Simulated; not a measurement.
Ba₂ZnN₂ in space group I4/mmm (No. 139; Ba on 4e, Zn on 2a, N on 4e) is relaxed with plane-wave PAW PBE. What lattice parameters of the conventional cell result?

a = 4.200 Å, c = 12.958 Å.

Give the free coordinates with the occupied sites.

In one choice of origin and axes:

```csv
atom,site,symmetry,x,y,z
Ba,4e,4mm,0.0000,0.0000,0.3439
Zn,2a,4/mmm,0.0000,0.0000,0.0000
N,4e,4mm,0.0000,0.0000,0.1419
```

Is it a metal or does it have a gap at this level?

A gap of 0.54 eV, indirect.

The workflow started from an entry of the Crystallography Open Database (COD). Its standing as an ambient phase is unchecked. The cell was relaxed with PBE under the symmetry of its start; its stability against distortions is not shown here. Scalar-relativistic: spin–orbit coupling is off unless named, which matters more the heavier the elements.

Potentials: the later of the program's two PAW sets.
